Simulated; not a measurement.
SrZn$_{2}$Sb$_{2}$:
```
CELL_PARAMETERS angstrom
      4.55538     0.00000     0.00000
     -2.27769     3.94508     0.00000
      0.00000     0.00000     7.75618
ATOMIC_POSITIONS crystal
  Sr 0.00000 0.00000 0.00000
  Zn 0.66667 0.33333 0.36546
  Zn 0.33333 0.66667 0.63454
  Sb 0.33333 0.66667 0.27041
  Sb 0.66667 0.33333 0.72959
```

Relaxed with PBE. Special points in fractions of this cell's reciprocal vectors: Γ (0.000, 0.000, 0.000); M (0.500, 0.000, 0.000); K (0.333, 0.333, 0.000); A (0.000, 0.000, 0.500); L (0.500, 0.000, 0.500); H (0.333, 0.333, 0.500).

**Question.** List the band energies nearest the Fermi level at these points for PBE with spin–orbit coupling in a plane-wave PAW code.

**Answer.** In eV from the Fermi level; about four levels below and three above (degenerate sets whole), none deeper than 8.9 eV; points with the same levels are listed once.

```csv
k,below,above
Γ,-0.40 -0.40 -0.32 -0.32,0.31 0.31 0.32 0.32
M,-1.98 -1.98 -1.30 -1.30,0.30 0.30 2.23 2.23
K,-2.05 -2.05 -1.95 -1.95,2.43 2.43 2.57 2.57
A,-0.44 -0.44 -0.26 -0.26,1.37 1.37 2.40 2.40
L,-1.20 -1.20 -0.81 -0.81,0.89 0.89 0.98 0.98
H,-1.67 -1.67 -1.59 -1.59,1.51 1.51 1.53 1.53
```

Space group P-3m1. The workflow started from a Materials Project entry (that database holds measured and hypothetical structures alike); the Crystallography Open Database files this formula in space group No. 164, but the cells were not matched. Its standing as an ambient phase is unchecked. The PBE relaxation kept the symmetry of its start; of distortions, only those at the zone centre were tested. A small band overlap can be real or an error of a semilocal functional. The Fermi level of a semimetal is unsure by some 0.05 eV on such meshes.

Potentials: the later of the program's two PAW sets.
